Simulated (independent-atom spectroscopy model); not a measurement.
X-ray reflectivity of HfN / PbS / GaN

Calculated: specular X-ray reflectivity by Parratt recursion with Névot-Croce roughness and Henke factors; no beam divergence or background; θ is the grazing angle of incidence, not 2θ. Photon energy 6930.3 eV; layers from the top.

```tsv
layer	density (g/cm³)	thickness (nm)	roughness of its top (nm)
HfN	13.03	9.06	0.41
PbS	7.36	4.2	0.24
GaN	6.15	substrate	0.39
```

(θ (°), log₁₀ R): (0.100, -0.02), (0.150, -0.02), (0.200, -0.03), (0.250, -0.04), (0.300, -0.06), (0.350, -0.07), (0.400, -0.11), (0.450, -0.17), (0.500, -0.26), (0.550, -0.40), (0.600, -0.64), (0.650, -0.99), (0.700, -1.46), (0.750, -1.91), (0.800, -2.04), (0.850, -1.95), (0.900, -1.89), (0.950, -1.90), (1.000, -1.97), (1.050, -2.10), (1.100, -2.29), (1.150, -2.56), (1.200, -2.94), (1.250, -3.29), (1.300, -3.23), (1.350, -2.98), (1.400, -2.83), (1.450, -2.77), (1.500, -2.80), (1.550, -2.91), (1.600, -3.09), (1.650, -3.37), (1.700, -3.76), (1.750, -4.13), (1.800, -4.09), (1.850, -3.84), (1.900, -3.67), (1.950, -3.58), (2.000, -3.57), (2.050, -3.61), (2.100, -3.70), (2.150, -3.85), (2.200, -4.08), (2.250, -4.41), (2.300, -4.91), (2.350, -5.11), (2.400, -4.70), (2.450, -4.39), (2.500, -4.22), (2.550, -4.15)

The reflectivity stays below one half from 0.55° on. Away from its ends the grid shows 4 minima deeper than 0.02 in log₁₀ R, and log₁₀ R is -4.2 at 2.55°.
